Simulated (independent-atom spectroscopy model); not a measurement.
**X-ray reflectivity of PbS / WO₃ / Al₂O₃**

Calculated: specular X-ray reflectivity by Parratt recursion with Névot-Croce roughness and Henke factors; no beam divergence or background; θ is the grazing angle of incidence, not 2θ. Photon energy 6930.3 eV; layers from the top.

```tsv
layer	density (g/cm³)	thickness (nm)	roughness of its top (nm)
PbS	6.89	8.78	0.96
WO₃	6.49	2.4	0.42
Al₂O₃	3.95	substrate	0.74
```

(θ (°), log₁₀ R): (0.100, -0.03), (0.150, -0.05), (0.200, -0.07), (0.250, -0.09), (0.300, -0.14), (0.350, -0.31), (0.400, -0.53), (0.450, -0.82), (0.500, -1.19), (0.550, -1.63), (0.600, -2.05), (0.650, -2.27), (0.700, -2.31), (0.750, -2.37), (0.800, -2.49), (0.850, -2.69), (0.900, -2.96), (0.950, -3.26), (1.000, -3.50), (1.050, -3.57), (1.100, -3.56), (1.150, -3.59), (1.200, -3.68), (1.250, -3.86), (1.300, -4.14), (1.350, -4.54), (1.400, -4.97), (1.450, -5.03), (1.500, -4.82), (1.550, -4.70), (1.600, -4.70), (1.650, -4.79), (1.700, -4.98), (1.750, -5.28), (1.800, -5.76), (1.850, -6.72), (1.900, -7.12), (1.950, -6.23), (2.000, -5.96), (2.050, -5.88)

The reflectivity stays below one half from 0.35° on. Away from its ends the grid shows 2 minima deeper than 0.02 in log₁₀ R, and log₁₀ R is -5.9 at 2.05°.
